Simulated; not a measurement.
ReB$_{2}$:
```cif
data_B4Re2
_chemical_formula_sum 'Re2 B4'
_space_group_name_H-M_alt 'P 1'
_space_group_IT_number 1
_cell_length_a 2.91023
_cell_length_b 2.91023
_cell_length_c 7.49635
_cell_angle_alpha 90.000
_cell_angle_beta 90.000
_cell_angle_gamma 120.000
loop_
_space_group_symop_operation_xyz
  'x, y, z'
loop_
_atom_site_label
_atom_site_type_symbol
_atom_site_fract_x
_atom_site_fract_y
_atom_site_fract_z
_atom_site_occupancy
Re1 Re 0.66667 0.33333 0.75000 1
Re2 Re 0.33333 0.66667 0.25000 1
B1 B 0.66667 0.33333 0.45235 1
B2 B 0.33333 0.66667 0.54765 1
B3 B 0.33333 0.66667 0.95235 1
B4 B 0.66667 0.33333 0.04765 1
```

This is the PBE-relaxed structure.

### Question
All from PBE (plane waves, PAW), unless another level is named. Estimate the Poisson's ratio.

### Answer
0.18.

### Question
Predict the highest zone-centre frequency.

### Answer
778 cm⁻¹.

Space group P6_3/mmc. The first step of the workflow began from a Materials Project structure, measured or hypothetical; the Crystallography Open Database files this formula in space group No. 194, but the cells were not matched. Whether it is the stable phase at ambient conditions was not checked. Symmetry was held in the PBE relaxation; of distortions, only those at the zone centre were tested. No spin polarisation was allowed. As this level gives no gap, phonon frequencies hold no LO–TO term and depend on the k-mesh and smearing (Fermi–Dirac, 0.1 eV here). Spin–orbit coupling is left out wherever it is not named.

Potentials: the later of the program's two PAW sets.
